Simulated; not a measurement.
Input and command of a plane-wave DFT calculation:

```yaml
crystal:
  lattice:
    - [2.3801843059, 1.3742000496, 4.0055736823]
    - [-2.3801843059, 1.3742000496, 4.0055736823]
    - [0.0, -2.7484000994, 4.0055736823]
  atoms:
    - { symbol: Be, position: [0.1775, 0.3225, 0.75] }
    - { symbol: Be, position: [0.75, 0.1775, 0.3225] }
    - { symbol: Be, position: [0.3225, 0.75, 0.1775] }
    - { symbol: Be, position: [0.8225, 0.6775, 0.25] }
    - { symbol: Be, position: [0.25, 0.8225, 0.6775] }
    - { symbol: Be, position: [0.6775, 0.25, 0.8225] }
    - { symbol: Ru, position: [0.5, 0.5, 0.5] }
    - { symbol: Ru, position: [0.0, 0.0, 0.0] }
basis:
  ecutwfc: 420
kpoints:
  mp_grid: { grid: [6, 6, 6] }
hamiltonian:
  xc: pbe
scf:
  occupations: { method: gaussian, width: 0.1 }
  lower_state_search: "off"
output:
  forces: true
  stress: true
  eigenvalues: true
```

```bash
dft run input.yaml --threads 1 --pin off --max-ram 2560MiB --backend cpu --events-out ev --progress --plain --runs-dir out
```

Processor: Intel(R) Xeon(R) CPU @ 2.60GHz (Ice Lake), 1 thread, on a host shared with other jobs.

**Question.** How long does it run, and how much memory does it take?

**Answer.** About 3.7 s on 1 thread of Intel(R) Xeon(R) CPU @ 2.60GHz (Ice Lake), with other jobs on the host, peak memory 0.42 GiB. It solves 30 bands at 32 k points (the mesh reduced by the symmetry that the task leaves, which can be less than the crystal's) with about 1495 plane waves, in 8 SCF iterations.
